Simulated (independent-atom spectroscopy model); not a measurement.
X-ray reflectivity of Fe / HfO₂ / GaAs

Calculated: specular X-ray reflectivity by Parratt recursion with Névot-Croce roughness and Henke factors; no beam divergence or background; θ is the grazing angle of incidence, not 2θ. Photon energy 8047.8 eV; layers from the top.

```csv
layer,density (g/cm³),thickness (nm),roughness of its top (nm)
Fe,7.33,14.8,0.37
HfO₂,9.55,5.64,0.91
GaAs,5.32,substrate,0.28
```

(θ (°), log₁₀ R): (0.100, -0.03), (0.150, -0.05), (0.200, -0.07), (0.250, -0.10), (0.300, -0.15), (0.350, -0.27), (0.400, -0.75), (0.450, -1.12), (0.500, -1.17), (0.550, -1.92), (0.600, -2.01), (0.650, -1.75), (0.700, -2.06), (0.750, -2.76), (0.800, -2.49), (0.850, -2.39), (0.900, -2.75), (0.950, -3.16), (1.000, -2.84), (1.050, -2.82), (1.100, -3.24), (1.150, -3.70), (1.200, -3.20), (1.250, -3.12), (1.300, -3.47), (1.350, -4.17), (1.400, -3.65), (1.450, -3.46), (1.500, -3.72), (1.550, -4.39), (1.600, -4.06), (1.650, -3.79), (1.700, -3.96), (1.750, -4.62), (1.800, -4.46), (1.850, -4.08), (1.900, -4.16), (1.950, -4.74), (2.000, -4.96), (2.050, -4.40), (2.100, -4.37), (2.150, -4.81), (2.200, -5.48), (2.250, -4.76), (2.300, -4.60), (2.350, -4.91), (2.400, -5.82), (2.450, -5.16), (2.500, -4.86), (2.550, -5.04), (2.600, -5.85), (2.650, -5.65), (2.700, -5.14), (2.750, -5.19), (2.800, -5.80), (2.850, -6.27), (2.900, -5.47), (2.950, -5.38), (3.000, -5.80), (3.050, -7.04)

The reflectivity stays below one half from 0.4° on. Away from its ends the grid shows 12 minima deeper than 0.02 in log₁₀ R, and log₁₀ R is -7.0 at 3.05°.
